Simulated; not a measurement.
AcS, relaxed from a wurtzite start to space group P6_3/mmc (read at 0.02 Å)

Method: LDA, scalar-relativistic; no spin polarisation; PAW, 600 eV, Γ-centred 8×8×6 mesh, 0.05 eV Gaussian smearing; PAW files: the program's generated set soft_2.

```
Ac S
1.0
     5.03725    0.00000    0.00000
    -2.51862    4.36239    0.00000
     0.00000    0.00000    5.95182
Ac S
2 2
Direct
  0.66667 0.33333 0.06260
  0.33333 0.66667 0.56260
  0.66667 0.33333 0.56260
  0.33333 0.66667 0.06260
```

The structure was built from a prototype; whether the compound forms in it isn't claimed.

The cell above was scaled in volume, and shape and atoms were relaxed at each volume within its symmetry. Energies are counted from the cell above.

| V (Å³/atom) | ΔE (meV/atom) | P from the stress (GPa) |
| --- | --- | --- |
| 31.389 | 10.08 | 2.71 |
| 32.043 | 2.15 | 1.22 |
| 32.697 | 0.00 | -0.12 |
| 33.351 | 3.04 | -1.32 |
| 34.005 | 10.76 | -2.40 |

Problem. Do the energies and the pressures agree? Compare −ΔE/ΔV between neighbouring points (1 meV/Å³ = 0.1602 GPa) with the mean of their pressures.

Solution. 
| interval (Å³/atom) | −ΔE/ΔV (GPa) | mean P (GPa) |
| --- | --- | --- |
| 31.39 to 32.04 | 1.9 | 2.0 |
| 32.04 to 32.70 | 0.5 | 0.6 |
| 32.70 to 33.35 | -0.7 | -0.7 |
| 33.35 to 34.00 | -1.9 | -1.9 |
They differ by 0.03 GPa at most.

Problem. What do the two routes give for V0, B0 and B0′?

Solution. A third-order Birch–Murnaghan fit of the energies: V0 = 32.63 Å³/atom, B0 = 64 GPa, B0′ = 4.3. A polynomial of P in ln V, with B = −dP/d ln V at P = 0: V0 = 32.64 Å³/atom, B0 = 64 GPa, B0′ = 4.4.

B0·V0 = 64.2 GPa × 32.63 Å³ = 13.07 eV/atom sets the scale: near the minimum ΔE ≈ ½ B0 V0 x², with x = V/V0 − 1, and a pressure of 0.6 GPa squeezes the volume by about 1 %. At the ends of the curve: x = −3.8 % predicts 9.4 meV/atom and the run gives 10.1; x = +4.2 % predicts 11.6 meV/atom and the run gives 10.8. The curve is steeper than the parabola on the compressed side and flatter on the expanded side: the bulk modulus rises with pressure.

No spin–orbit coupling, a notable omission for heavy elements. The run is a metal.

Wall time of the runs with 4 atoms in the input, where recorded: LDA fixed-volume relaxation (4 runs), 30 to 36 s each; LDA single point, 34 s. They ran on 4 threads (processor not recorded). This isn't a like-for-like benchmark. The program was a development build.
